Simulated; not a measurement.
## Structures of HfGeO$_{3}$: which is lowest?

Plane-wave DFT with scalar-relativistic PAW potentials, cutoff 420 eV, Γ-centred meshes chosen by cell and gap, Gaussian smearing with energies taken to zero width. Every cell was relaxed (cell and atoms) in a run of its own, within the symmetry of its start. Functional: PBE.

Relaxed structures (starts from databases or built by putting these elements on another compound's sites):
A. Amm2, 5 atoms in the computed cell, a = 4.039 Å, b = 5.800 Å, c = 6.095 Å; sites (symmetry × multiplicity) Hf mm2 × 2, Ge mm2 × 2, O m.. × 4 + mm2 × 2; start: built
B. Pm-3m, 5 atoms in the computed cell, a = 4.109 Å; sites (symmetry × multiplicity) Hf m-3m × 1, Ge m-3m × 1, O 4/mm.m × 3; start: built

Rank them by energy. Could pressure change the order?

| structure | group | E − E(lowest) (meV/atom) | V (Å³/atom) | gap on mesh (eV) |
| --- | --- | --- | --- | --- |
| A | Amm2 | 0.0 | 14.28 | 2.53 |
| B | Pm-3m | 264 | 13.88 | 1.43 |

A is lowest, 264 meV/atom under B. The two lowest differ in volume by under 3 %, too little for a first-order estimate of what pressure does to that pair (other pairs aren't weighed here); with rigid cells even 3 % in favour of the higher one would need about 99 GPa. Other structures may lie lower than all of these, and vibrations aren't counted.

Spin-orbit coupling is left out, which matters for the bands of heavy elements.

Cost: of two timed runs behind this (PBE cell relaxation; inputs of 5 atoms), the shorter took 19 s of wall time and the longer 72 s, on one thread of Arm Neoverse V1 (where recorded). Launch command of the longer: `dft run input.yaml --threads 1 --pin off --max-ram 2560MiB --backend cpu --events-out ev --progress --plain --runs-dir out`. Some hosts were shared with other jobs. The program was a development build.
